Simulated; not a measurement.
In started on a Si site and In started on a Si site, 4.36 Å apart on the ideal sites in 4H-SiC, 96 atoms, charge 0

All numbers below come from DFT, PBEsol, PAW, plane waves.

Command:

```sh
dft run in.yaml --threads 4 --pin off --max-ram 61750MiB --runs-dir r --events-out ev --progress --plain --backend cuda --devices 0, --max-vram 37GiB
```

The input less its lattice and atoms:

```yaml
crystal:
  symmetry: { detect: false }
kpoints:
  mp_grid: { grid: [1, 1, 1], shift: [0.25, 0.25, 0.25] }
hamiltonian:
  xc: pbesol
scf:
  occupations: { method: fermi_dirac, width: 0.01 }
relax:
  f_tol: 0.03
  max_steps: 80
  escape_saddle: false
  adjacent_minimum: "off"
output:
  forces: true
  eigenvalues: true
  populations: true
  write_density: true
  write_potential: true
  elf: true
  volumetric_format: npy
```

Start:

```xyz
96
Lattice="9.2342 0.0000 0.0000 0.0000 10.6627 0.0000 0.0000 0.0000 10.0759" Properties=species:S:1:pos:R:3 pbc="T T T"
Si    9.2233    0.0023    4.9905
Si    3.0917    0.0219    5.0468
Si    1.5508    2.6886    5.0222
Si    9.2136    5.3519    5.0703
Si    6.1720   10.6479    5.0369
Si    4.5837    2.6561    5.0290
Si    1.5165    7.9565    5.0130
Si    7.6763    2.6761    5.0003
Si    6.1362    5.3262    5.0222
Si    4.6355    7.9993    5.0043
Si    7.6750    7.9750    5.0410
Si    0.0096    1.7786    2.5110
Si    1.5161    4.4830    2.4611
Si    9.2180    7.0739    2.5146
Si    6.1339    1.7878    2.5276
Si    4.6295    4.4506    2.4800
Si    3.0674    7.0906    2.5388
Si    1.5225    9.8090    2.4974
Si    7.7126    4.4261    2.4978
Si    6.1611    7.0895    2.5145
Si    4.6295    9.7574    2.5018
Si    7.7110    9.7752    2.5041
Si    1.5158    0.8705    7.5365
Si    9.2334    3.5402    7.5791
Si    4.5875    0.8843    7.5555
Si    3.0388    3.5270    7.5611
Si    1.5294    6.2077    7.5401
Si    9.1971    8.8967    7.5707
Si    7.6646    0.8800    7.5696
Si    6.1437    3.5508    7.5640
Si    4.6104    6.1876    7.5163
Si    3.0986    8.8960    7.5575
Si    7.7226    6.2475    7.5389
Si    6.1433    8.8761    7.5604
Si    9.2270   10.6498    0.0227
Si    3.0613    0.0013   10.0663
Si    1.5259    2.6477   10.0391
Si    0.0326    5.3231   10.0434
Si    6.1473   10.6433   10.0513
Si    4.6175    2.6808    0.0048
Si    3.0860    5.3427    0.0026
Si    1.5366    7.9606    0.0270
Si    7.6976    2.6522    0.0007
Si    6.1641    5.3206   10.0749
Si    4.5958    7.9909   10.0702
Si    7.7104    7.9903   10.0733
In    3.0753    5.2988    5.0264
In    3.0577    1.7646    2.5167
C     9.2242    0.0059    1.8965
C     3.0967   10.6595    1.9141
C     1.5077    2.6579    1.8939
C     9.2146    5.3157    1.9174
C     6.2078   10.6196    1.8871
C     4.6143    2.6729    1.8642
C     3.0632    5.3254    1.8703
C     1.5236    7.9891    1.8880
C     7.7459    2.6517    1.9046
C     6.1629    5.3318    1.8860
C     4.6084    8.0138    1.8898
C     7.6807    7.9801    1.8909
C     9.2215    0.0254    6.9534
C     3.0379    0.0131    6.9340
C     1.5318    2.6523    6.9349
C     9.2238    5.3182    6.9203
C     6.1475    0.0337    6.9643
C     4.6297    2.6110    6.9164
C     3.0538    5.2963    6.9533
C     1.5657    8.0060    6.9150
C     7.6763    2.6820    6.8798
C     6.1546    5.3574    6.9258
C     4.6030    7.9909    6.9341
C     7.7126    7.9859    6.9180
C     9.2144    1.8032    4.3928
C     3.0870    1.7718    4.4108
C     1.5456    4.4203    4.4311
C     9.2210    7.1198    4.4100
C     6.1631    1.7671    4.4006
C     4.6054    4.4822    4.4082
C     3.1257    7.1090    4.4118
C     1.5503    9.7866    4.4156
C     7.7002    4.4456    4.3985
C     6.1253    7.1276    4.4078
C     4.6144    9.8014    4.4104
C     7.6991    9.8027    4.4446
C     1.5692    0.9075    9.4773
C     9.2285    3.5755    9.4500
C     4.6054    0.8613    9.4537
C     3.0742    3.5391    9.4394
C     1.5663    6.2092    9.3956
C     0.0118    8.8778    9.4290
C     7.7017    0.9141    9.4744
C     6.1625    3.4961    9.4548
C     4.6304    6.2370    9.4191
C     3.0859    8.8866    9.4678
C     7.6984    6.2059    9.4213
C     6.1460    8.8970    9.4479
```

Steps:

```csv
step,energy less the first (eV),largest force component (eV/Å)
start,0.000,7.103
1,-6.190,1.909
2,-7.073,0.477
3,-7.120,0.319
4,-7.149,0.018
5,-7.149,0.018
```

End:

```xyz
96
Lattice="9.2342 0.0000 0.0000 0.0000 10.6627 0.0000 0.0000 0.0000 10.0759" Properties=species:S:1:pos:R:3 pbc="T T T"
Si    9.2068   10.6530    5.0347
Si    3.0663   10.6561    5.0744
Si    1.4878    2.6445    5.0729
Si    9.2152    5.3282    5.0285
Si    6.1603    0.0019    5.0388
Si    4.6274    2.6481    5.0840
Si    1.5222    8.0223    5.0256
Si    7.6853    2.6656    5.0336
Si    6.1704    5.3310    5.0320
Si    4.6253    8.0358    5.0251
Si    7.6894    7.9892    5.0293
Si    9.2108    1.7686    2.5193
Si    1.4943    4.4385    2.4966
Si    9.2223    7.1062    2.5093
Si    6.1745    1.7782    2.5206
Si    4.6925    4.4496    2.4886
Si    3.0861    7.1416    2.4911
Si    1.5282    9.7326    2.5115
Si    7.7007    4.4377    2.5243
Si    6.1811    7.1179    2.5095
Si    4.6264    9.7493    2.5164
Si    7.6946    9.7773    2.5143
Si    1.5285    0.8797    7.5564
Si    9.2109    3.5629    7.5483
Si    4.6111    0.8813    7.5621
Si    3.0682    3.5428    7.6082
Si    1.5258    6.2169    7.5918
Si    9.2312    8.8823    7.5464
Si    7.6880    0.8883    7.5544
Si    6.1646    3.5656    7.5546
Si    4.6233    6.2203    7.5951
Si    3.0744    8.8570    7.5493
Si    7.6927    6.2240    7.5429
Si    6.1520    8.8838    7.5483
Si    9.2315   10.6594   10.0688
Si    3.0758   10.6159   10.0432
Si    1.5052    2.6616   10.0396
Si    9.2190    5.3337   10.0678
Si    6.1542   10.6626   10.0715
Si    4.6450    2.6670   10.0483
Si    3.0805    5.3236   10.0755
Si    1.5295    7.9900   10.0687
Si    7.6925    2.6698   10.0706
Si    6.1803    5.3402   10.0721
Si    4.6320    7.9965   10.0699
Si    7.6985    8.0046   10.0635
In    3.0691    5.3389    5.0508
In    3.0759    1.7713    2.5179
C     9.2290   10.6570    1.8792
C     3.0664   10.4346    1.7993
C     1.3311    2.7520    1.7796
C     9.1975    5.3487    1.8650
C     6.1518   10.6611    1.8822
C     4.7971    2.7538    1.7927
C     3.0798    5.3236    1.9032
C     1.5088    7.9655    1.8644
C     7.6873    2.6669    1.8835
C     6.2005    5.3700    1.8702
C     4.6455    7.9806    1.8650
C     7.6996    8.0138    1.8741
C     9.2233   10.6594    6.9196
C     3.0709   10.6353    6.9541
C     1.5160    2.6726    6.9557
C     9.2335    5.3368    6.9138
C     6.1526   10.6619    6.9231
C     4.6284    2.6748    6.9645
C     3.0794    5.3241    7.1601
C     1.5319    7.9843    6.9140
C     7.6892    2.6625    6.9121
C     6.1543    5.3368    6.9166
C     4.6195    7.9872    6.9153
C     7.6922    7.9990    6.9134
C     9.2074    1.7417    4.4082
C     3.0681    1.7823    4.6249
C     1.3602    4.3274    4.3326
C     9.2317    7.1078    4.3996
C     6.1660    1.7621    4.4112
C     4.8099    4.3271    4.3290
C     3.0843    7.3345    4.3214
C     1.5186    9.7993    4.4058
C     7.6983    4.4405    4.4103
C     6.1549    7.1080    4.3994
C     4.6285    9.8128    4.4104
C     7.6844    9.7589    4.4050
C     1.5333    0.8721    9.4431
C     9.2044    3.5696    9.4174
C     4.6141    0.8750    9.4488
C     3.0732    3.5250    9.4902
C     1.5198    6.2174    9.4763
C     9.2328    8.8868    9.4356
C     7.6918    0.8909    9.4473
C     6.1761    3.5708    9.4250
C     4.6404    6.2206    9.4819
C     3.0785    8.8396    9.4222
C     7.6980    6.2355    9.4292
C     6.1606    8.8897    9.4370
```

The calculation finished and met its thresholds.

Time: 12 s of wall time on one NVIDIA H100 with 4 processor threads, on a host shared with other runs; peak host memory 1.4 GiB.

Question: How much energy did the relaxation gain, and which atom moved most?

Answer: 7.15 eV in 5 steps, from a start with small random displacements; atom 78 (C) moved 0.27 Å, the median atom 0.04 Å (drift of the whole cell removed).

The run had no spin, and a state with a moment may lie lower. The one k point has no symmetry partners, which can distort the end along one axis.
